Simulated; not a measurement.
A starting guess for SiS$_{2}$:

```
CELL_PARAMETERS angstrom
     -2.80700     4.79150     2.77350
      2.80700    -4.79150     2.77350
      2.80700     4.79150    -2.77350
ATOMIC_POSITIONS crystal
  S  0.88180 0.79120 0.67300
  S  0.38180 0.70880 0.09060
  S  0.61820 0.29120 0.90940
  S  0.11820 0.20880 0.32700
  Si 0.75000 0.75000 0.00000
  Si 0.25000 0.25000 0.00000
```

Task: What pressure and largest force component does the unnamed program at the PBE level (PAW) find here?

Result: 1.6 GPa and 0.06 eV/Å.

Task: Cell and atoms are relaxed under the start's symmetry. What changes?

Result: The volume grows by 32.7 % and the energy changes by -21 meV/atom; space group Ibam. Structure at the end of this first relaxation, on a 6×6×6 k-mesh:
```
CELL_PARAMETERS angstrom
     -3.19957     5.53089     2.79673
      3.19957    -5.53089     2.79673
      3.19957     5.53089    -2.79673
ATOMIC_POSITIONS crystal
  S  0.89586 0.81934 0.71519
  S  0.39586 0.68066 0.07652
  S  0.60414 0.31934 0.92348
  S  0.10414 0.18066 0.28481
  Si 0.75000 0.75000 0.00000
  Si 0.25000 0.25000 0.00000
```

The cell was relaxed with PBE under the symmetry of its start. A crystal of weakly bound chains computed without a dispersion correction: the cell and the soft elastic constants depend strongly on that.

Potentials: the later of the program's two PAW sets.
